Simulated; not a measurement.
EuO (rock salt, space group No. 225) at seven volumes, PBEsol (plane waves, PAW), scaled uniformly. One row is withheld.

| V (Å³/atom) | P (GPa) |
|---|---|
| 13.949 | 12.93 |
| 14.408 | 7.69 |
| 14.868 | 3.56 |
| 15.328 | 0.01 |
| 15.788 | -3.14 |
| 16.248 | ? |
| 16.708 | -7.89 |

### Question
Fit the shown pressures and predict the withheld one.

### Answer
P = (3/2)B₀(x^(7/2) − x^(5/2))[1 + (3/4)(B′ − 4)(x − 1)] with x = (V₀/V)^(2/3). Least squares on the six rows gives V₀ = 15.318 Å³/atom, B₀ = 111 GPa, B′ = 4.61. At V = 16.248, x = 0.9615 and P = -5.71 GPa. The run itself gave -5.82 GPa.

Space group Fm-3m (rock salt). The cell was relaxed with PBEsol under the symmetry of its start. Spin order of the final state: ferromagnetic, chosen from 3 collinear starts compared on coarse meshes (ties went to the first, and starts can fall back to one state), not a proven ground state. Textbook magnetic order: ferromagnetic. Caveat: open 4f shells can settle in a state that is not the lowest. No Hubbard U is applied, and PBEsol makes EuO a metal here, whereas the real compound is a semiconductor, so the volumes and stiffness are those of this metallic state. Spin–orbit coupling is left out wherever it is not named.

Potentials: the later of the program's two PAW sets.
